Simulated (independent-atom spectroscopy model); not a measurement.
**X-ray reflectivity of GaN / MoS₂ / TiSi₂ / GaAs**

Model calculation of the specular X-ray reflectivity by Parratt recursion with Névot-Croce roughness and Henke factors; no beam divergence or background; θ is the grazing angle of incidence, not 2θ. Photon energy 6930.3 eV; layers from the top.

| layer | density (g/cm³) | thickness (nm) | roughness of its top (nm) |
| --- | --- | --- | --- |
| GaN | 5.9 | 38 | 0.37 |
| MoS₂ | 4.59 | 4.77 | 0.42 |
| TiSi₂ | 3.59 | 4.44 | 0.98 |
| GaAs | 5.32 | substrate | 0.97 |

(θ (°), log₁₀ R): (0.070, 0.00), (0.090, -0.01), (0.110, -0.01), (0.130, -0.01), (0.150, -0.01), (0.170, -0.01), (0.190, -0.01), (0.210, -0.02), (0.230, -0.02), (0.250, -0.02), (0.270, -0.02), (0.290, -0.03), (0.310, -0.03), (0.330, -0.04), (0.350, -0.06), (0.370, -0.09), (0.390, -0.23), (0.410, -0.88), (0.430, -0.60), (0.450, -1.03), (0.470, -1.40), (0.490, -1.06), (0.510, -1.20), (0.530, -1.67), (0.550, -1.72), (0.570, -1.53), (0.590, -1.62), (0.610, -1.88), (0.630, -1.98), (0.650, -1.92), (0.670, -1.99), (0.690, -2.17), (0.710, -2.22), (0.730, -2.13), (0.750, -2.14), (0.770, -2.34), (0.790, -2.62), (0.810, -2.53), (0.830, -2.34), (0.850, -2.32), (0.870, -2.52), (0.890, -2.87), (0.910, -2.91), (0.930, -2.65), (0.950, -2.55), (0.970, -2.64), (0.990, -2.90), (1.010, -3.14), (1.030, -3.06), (1.050, -2.89)

The reflectivity stays below one half from 0.41° on. Away from its ends the grid shows 8 minima deeper than 0.02 in log₁₀ R, and log₁₀ R is -2.9 at 1.05°.
